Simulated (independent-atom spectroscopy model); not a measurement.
Calculated thin-foil intensities (RBEB ionisation, xraylib yields and rates) for an ideal detector. Only a fixed set of main lines is modelled (Kα, Kβ; from Sc Lℓ, Lη, Lα, Lβ1-4,6,15, Lγ1-3; from Gd Mα and Mβ, which are rough), and Siegbahn partners within 80 eV are merged at their weighted mean. Lines under 0.5 % are left out. Conditions: 300 keV beam, spectrum up to 40 keV.

Q: Which composition gives this spectrum?

```
energy (keV)  relative intensity
       0.395                 4.5
       0.401                 1.6
       0.452                11.0
       0.458                 4.1
       0.529                 1.5
       0.743                 6.6
       0.760                 1.7
       0.811                 3.0
       0.831                0.71
       0.851                88.3
       0.868                24.3
       0.929                48.4
       0.940                 4.7
       0.949                12.4
       1.023                 2.4
       4.509                51.9
       4.932                 6.7
       7.472               100.0
       8.041                49.0
       8.265                13.6
       8.905                 6.6
```

In this model the signal per atom, relative to the largest, is 1.00 for the peak at 4.509, 0.964 for the peak at 7.472, 0.944 for the peak at 8.041.

A. Ti₂CuNi
B. Ti₈Cu₃Ni
C. TiCuNi₂
D. TiCuNi

A: C. Assignments: 0.395 Ti Lℓ, 0.401 Ti Lη, 0.452 Ti Lα1,2, 0.458 Ti Lβ1, 0.529 Ti Lβ3,4, 0.743 Ni Lℓ, 0.760 Ni Lη, 0.811 Cu Lℓ, 0.831 Cu Lη, 0.851 Ni Lα1,2, 0.868 Ni Lβ1, 0.929 Cu Lα1,2, 0.940 Ni Lβ3,4, 0.949 Cu Lβ1, 1.023 Cu Lβ3,4, 4.509 Ti Kα1,2, 4.932 Ti Kβ1,3, 7.472 Ni Kα1,2, 8.041 Cu Kα1,2, 8.265 Ni Kβ1,3, 8.905 Cu Kβ1,3. Intensity over signal per atom gives Ti 51.9/1.00 ≈ 52, Ni 100.0/0.964 ≈ 100, Cu 49.0/0.944 ≈ 52, in the ratio 1 : 2 : 1.
